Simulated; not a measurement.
Given:

PtW:
```
CELL_PARAMETERS angstrom
      0.00000     2.60079     2.60079
      2.60079     0.00000     2.60079
      2.60079     2.60079     0.00000
ATOMIC_POSITIONS crystal
  Pt 0.00000 0.00000 0.00000
  W  0.50000 0.50000 0.50000
```

This is the PBEsol-relaxed structure.

**Question.** All from PBEsol in a plane-wave PAW code, unless another level is named. Predict the highest zone-centre frequency.

**Answer.** 97 cm⁻¹.

**Question.** Give the bulk modulus (Birch–Murnaghan fit).

**Answer.** 243 GPa.

Space group Fm-3m (rock salt). The start of the workflow was typed in or built on a structure type; neither database checked (COD, Materials Project) lists it. Its standing as an ambient phase is unchecked. Symmetry was held in the PBEsol relaxation; of distortions, only those at the zone centre were tested. No spin polarisation was allowed. Its formation energy is positive at this level, so the cell may be metastable or incomplete. As this level gives no gap, phonon frequencies hold no LO–TO term and depend on the k-mesh and smearing (Fermi–Dirac, 0.1 eV here). Scalar-relativistic: spin–orbit coupling is off unless named, which matters more the heavier the elements.

Potentials: the earlier of the program's two PAW sets. The files were generated under PBE; for other functionals the program regenerates the frozen cores, and for LDA and PBEsol the local potential too.
